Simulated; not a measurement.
Here is the system:

NiC:
Space group Fm-3m (No. 225); a = 4.042 Å, b = 4.042 Å, c = 4.042 Å, α = 90.00°, β = 90.00°, γ = 90.00°

```
atom  site  symmetry       x       y       z
----  ----  --------  ------  ------  ------
Ni      4a      m-3m  0.0000  0.0000  0.0000
C       4b      m-3m  0.5000  0.5000  0.5000
```
(The calculation used a cell of 2 atoms; values per cell refer to that cell.)

This is the r²SCAN-relaxed structure.

Question: All from r²SCAN (plane waves, PAW), unless another level is named. Give the Young's modulus.

Answer: 191 GPa.

Question: What about the elastic constants (relaxed ions, GPa)?

Answer: C11 = 371, C12 = 230, C44 = 68.1.

The start of the workflow was typed in or built on a structure type; neither database checked (COD, Materials Project) lists it. Whether it is the stable phase at ambient conditions was not checked. Symmetry was held in the r²SCAN relaxation; whether a distortion lowers the energy is not shown. The workflow began spin-polarised and lost its moments. The cell computed holds one magnetic atom, so no antiferromagnetic order was within reach. Its formation energy is positive at this level, so the cell may be metastable or incomplete. As this level gives no gap, shear constants depend on the k-mesh and smearing (Fermi–Dirac, 0.1 eV here). On the denser mesh and wider smearing of the elastic run this cell carries a stress of 0.3 GPa.

Potentials: the earlier of the program's two PAW sets. The files were generated under PBE; for other functionals the program regenerates the frozen cores, and for LDA and PBEsol the local potential too.
